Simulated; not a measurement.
**Computed frozen-phonon scan: TiPbO3 (cubic perovskite)**

Relaxed TiPbO3 (cubic perovskite):

```yaml
crystal:
  lattice:
    - [3.96654, 0.00000, 0.00000]
    - [0.00000, 3.96654, 0.00000]
    - [0.00000, 0.00000, 3.96654]
  atoms:
    - { symbol: Pb, position: [0.00000, 0.00000, 0.00000] }
    - { symbol: Ti, position: [0.50000, 0.50000, 0.50000] }
    - { symbol: O, position: [0.00000, 0.50000, 0.50000] }
    - { symbol: O, position: [0.50000, 0.50000, 0.00000] }
    - { symbol: O, position: [0.50000, 0.00000, 0.50000] }
```

A phonon eigenvector at Γ is frozen into this cell: atom i moves by Q times the vector below, so Q is the largest atomic displacement, in Å. The cell is held. It is one choice among 3 degenerate patterns.

```json
[
 {"atom": "Pb1", "x": "0.000", "y": "0.000", "z": "-0.086"},
 {"atom": "Ti2", "x": "0.000", "y": "0.000", "z": "-0.535"},
 {"atom": "O3", "x": "0.000", "y": "0.000", "z": "0.859"},
 {"atom": "O4", "x": "0.000", "y": "0.000", "z": "1.000"},
 {"atom": "O5", "x": "0.000", "y": "0.000", "z": "0.859"}
]
```

Method: PBE (plane waves to 420 eV, PAW, scalar-relativistic). k mesh 8×8×8 (Γ-centred), fixed occupations. Stress and pressure are positive under compression. ΔP is the change of the Berry-phase polarisation from Q = 0 along (0.00, 0.00, -1.00), followed continuously along the path (the polarisation itself is defined only modulo the quanta m·e·R/Ω, the smallest being 204 μC/cm² here with m = 2); the crystal is taken as insulating throughout (fixed occupations). Spin-orbit coupling is left out, though Pb is heavy. The PAW data are the program's earlier set. This is a high-temperature form of TiPbO3. TiPbO3 is run without spin polarisation. TiPbO3 was relaxed with its symmetry unable to fall. The zero of ΔE is the undisplaced structure.

```
Q (Å)   ΔE (eV/cell)  P (GPa)  ΔP (μC/cm²)  −dE/dQ from forces (eV/Å)
------  ------------  -------  -----------  -------------------------
-0.176        0.0745      4.9        -59.9                      2.755
-0.147        0.0153      3.3        -51.0                      1.367
-0.117       -0.0103      2.1        -41.6                      0.453
-0.088       -0.0152      1.1        -31.9                     -0.061
-0.059       -0.0099      0.5        -21.6                     -0.249
-0.029       -0.0030      0.1        -11.0                     -0.192
0.000         0.0000      0.0          0.0                      0.000
0.029        -0.0030      0.1         11.0                      0.192
0.059        -0.0099      0.5         21.6                      0.249
0.088        -0.0152      1.1         31.9                      0.061
0.117        -0.0103      2.1         41.6                     -0.453
0.147         0.0153      3.3         51.0                     -1.367
0.176         0.0745      4.9         59.9                     -2.755
```

Summary:

The energy at Q = 0.176 Å is 74.5 meV/cell, the position of the deepest minimum (fit) is 0.093 Å from zero and the depth of the well (fit) is 15.3 meV/cell, cell held fixed. The polarisation at the well's bottom, from the undistorted cell comes out as 34 μC/cm² (Berry phase, along the path, cell held). Space group of the distorted cell: P4mm (No. 99), lowered from Pm-3m. Symmetry of the curve: even: the same for both signs. Shape of the curve: a double well: the undisplaced structure is a maximum between two minima. Harmonic wavenumber from the curvature (finite differences): 191i cm⁻¹. Wavenumber by perturbation theory (DFPT, on another k mesh): 191i cm⁻¹.

(For displaced atoms, the force is minus the slope of the energy, and its curvature is a force constant, which sets phonon frequencies.)
